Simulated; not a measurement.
hypothetical GaSb (rock salt)

```
GaSb
1.0
    0.00000     2.84833     2.84833
    2.84833     0.00000     2.84833
    2.84833     2.84833     0.00000
Sb Ga
1 1
Direct
  0.00000   0.00000   0.00000
  0.50000   0.50000   0.50000
```

The slice is a {100} plane (indices of the conventional cell) through the point (0.000, 0.000, 0.000) (fractional), spanned by u = [100] and v = [0 1 -1] in vectors of this cell: u (4.03 Å) and v (4.03 Å, at 90° to u). It covers one period; positions are fractions (u, v).

These are PBEsol (plane waves to 420 eV, PAW, scalar-relativistic) values and carry that method's errors. k mesh 14×14×14. Inside the PAW spheres the values are not all-electron values, and peaks at nuclei hang on which shells count as valence. GaSb was placed on the rocksalt prototype; in this space group it isn't among the measured cells at hand, so it is a hypothetical phase, unless it forms under other conditions; the measured ambient cells at hand have space group No. 216. GaSb was relaxed with its symmetry unable to fall. Spin-orbit coupling is left out, though Sb is heavy.

Three fields on this plane, each scaled to ten steps between its own extremes (0 low, 9 high; the total valence density on a logarithmic scale, the potential cut 8 eV below its top; x marks points blanked near nuclei; v = 0 in the bottom row):

Map A
```
|xxxxxxxx97543100000134579xxxxxxx|
|xxxxxxxx97543210001234579xxxxxxx|
|xxxxxxxx87543211111234578xxxxxxx|
|xxxxxxx9865432211122345689xxxxxx|
|xxxxxxx9765433322233345679xxxxxx|
|xxxxxx987655444333444556789xxxxx|
|xxxx9987665555555555555667899xxx|
|99988776666666677766666666778899|
|7777666666677xxxxxxx776666666777|
|55555555667xxxxxxxxxxx7665555555|
|4444445567xxxxxxxxxxxxx765544444|
|2333334567xxxxxxxxxxxxx765433333|
|112223456xxxxxxxxxxxxxxx65432221|
|001123456xxxxxxxxxxxxxxx65432110|
|000112357xxxxxxxxxxxxxxx75321100|
|000112357xxxxxxxxxxxxxxx75321100|
|000112357xxxxxxxxxxxxxxx75321100|
|001123456xxxxxxxxxxxxxxx65432110|
|112223456xxxxxxxxxxxxxxx65432221|
|2333334567xxxxxxxxxxxxx765433333|
|4444445567xxxxxxxxxxxxx765544444|
|55555555667xxxxxxxxxxx7665555555|
|7777666666677xxxxxxx776666666777|
|99988776666666677766666666778899|
|xxxx9987665555555555555667899xxx|
|xxxxxx987655444333444556789xxxxx|
|xxxxxxx9765433322233345679xxxxxx|
|xxxxxxx9865432211122345689xxxxxx|
|xxxxxxxx87543211111234578xxxxxxx|
|xxxxxxxx97543210001234579xxxxxxx|
|xxxxxxxx97543100000134579xxxxxxx|
|xxxxxxxx97542100000124579xxxxxxx|
```

Map B
```
|xxxxxxxx56775310001357765xxxxxxx|
|xxxxxxxx56775310001357765xxxxxxx|
|xxxxxxxx67875421112457876xxxxxxx|
|xxxxxxx5788764322234678875xxxxxx|
|xxxxxxx6899865433345689986xxxxxx|
|xxxxxx679997654444456799976xxxxx|
|xxxx5679998764433344678999765xxx|
|55567899997643333333467999987655|
|6667899997643xxxxxxx346799998766|
|77788998764xxxxxxxxxxx4678998877|
|7777787764xxxxxxxxxxxxx467787777|
|5555666643xxxxxxxxxxxxx346666555|
|333445543xxxxxxxxxxxxxxx34554433|
|111234443xxxxxxxxxxxxxxx34443211|
|000123433xxxxxxxxxxxxxxx33432100|
|000123433xxxxxxxxxxxxxxx33432100|
|000123433xxxxxxxxxxxxxxx33432100|
|111234443xxxxxxxxxxxxxxx34443211|
|333445543xxxxxxxxxxxxxxx34554433|
|5555666643xxxxxxxxxxxxx346666555|
|7777787764xxxxxxxxxxxxx467787777|
|77788998764xxxxxxxxxxx4678998877|
|6667899997643xxxxxxx346799998766|
|55567899997643333333467999987655|
|xxxx5679998764433344678999765xxx|
|xxxxxx679997654444456799976xxxxx|
|xxxxxxx6899865433345689986xxxxxx|
|xxxxxxx5788764322234678875xxxxxx|
|xxxxxxxx67875421112457876xxxxxxx|
|xxxxxxxx56775310001357765xxxxxxx|
|xxxxxxxx56775310001357765xxxxxxx|
|xxxxxxxx56775310001357765xxxxxxx|
```

Map C
```
|xxxxxxxx00357899999875300xxxxxxx|
|xxxxxxxx00367899999876300xxxxxxx|
|xxxxxxxx00467899999876400xxxxxxx|
|xxxxxxx0024678888888764200xxxxxx|
|xxxxxxx0035677777777765300xxxxxx|
|xxxxxx002456666666666654200xxxxx|
|xxxx0001345554433344555431000xxx|
|00000023444321000001234443200000|
|0000234444310xxxxxxx013444432000|
|23344555430xxxxxxxxxxx0345554433|
|5566666531xxxxxxxxxxxxx135666665|
|7777776520xxxxxxxxxxxxx025677777|
|888887641xxxxxxxxxxxxxxx14678888|
|999987640xxxxxxxxxxxxxxx04678999|
|999987630xxxxxxxxxxxxxxx03678999|
|999987630xxxxxxxxxxxxxxx03678999|
|999987630xxxxxxxxxxxxxxx03678999|
|999987640xxxxxxxxxxxxxxx04678999|
|888887641xxxxxxxxxxxxxxx14678888|
|7777776520xxxxxxxxxxxxx025677777|
|5566666531xxxxxxxxxxxxx135666665|
|23344555430xxxxxxxxxxx0345554433|
|0000234444310xxxxxxx013444432000|
|00000023444321000001234443200000|
|xxxx0001345554433344555431000xxx|
|xxxxxx002456666666666654200xxxxx|
|xxxxxxx0035677777777765300xxxxxx|
|xxxxxxx0024678888888764200xxxxxx|
|xxxxxxxx00467899999876400xxxxxxx|
|xxxxxxxx00367899999876300xxxxxxx|
|xxxxxxxx00357899999875300xxxxxxx|
|xxxxxxxx00257899999875200xxxxxxx|
```

Task: Assign the maps to these fields: electron localisation function (ELF); valence electron density; electrostatic potential energy of an electron, from the cell's mean.

Result: A is the valence electron density; B is the electron localisation function (ELF); C is the electrostatic potential energy of an electron, from the cell's mean.
